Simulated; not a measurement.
The relaxed structure here is a generated cell of CdO: the first start was made by a random draw of sites in a space group, and the end was not matched to a known phase here, so it may be hypothetical. Known forms of CdO include space group No. 225.

The end point of a relaxation of CdO. These are PBEsol (plane waves to 420 eV, PAW, scalar-relativistic) values and carry that method's errors.

```xyz
2
Lattice="2.8817 0.0000 0.0000 0.0000 2.8817 0.0000 0.0000 0.0000 2.8817" Properties=species:S:1:pos:R:3 pbc="T T T"
Cd     1.4408     1.4408     1.4408
O      0.0000     0.0000     0.0000
```

Question: Determine the symmetry and give the standard cell with its independent sites.

Answer: Space group Pm-3m (No. 221); a = b = c = 2.8817 Å, α = β = γ = 90.00°

```tsv
atom	site	symmetry	x	y	z
Cd	1b	m-3m	0.5000	0.5000	0.5000
O	1a	m-3m	0.0000	0.0000	0.0000
```

This is the CsCl type.

Question: Give the shortest distances between elements (the closest pairs, up to four, under 3.6 Å).

Answer: Cd–O 2.50 Å; Cd–Cd 2.88 Å; O–O 2.88 Å.

The volume per atom is 11.96 Å³. The density comes out as 8.91 g/cm³ and the band gap is no gap (metallic). The density of states at the Fermi level comes out as about 0.087 states/eV/atom (0.05 eV Fermi–Dirac broadening, 16×16×16 k-mesh).

No spin polarisation in the result.

The run could not lose the symmetry of its start: the end is stationary, and may be a saddle point rather than a minimum.
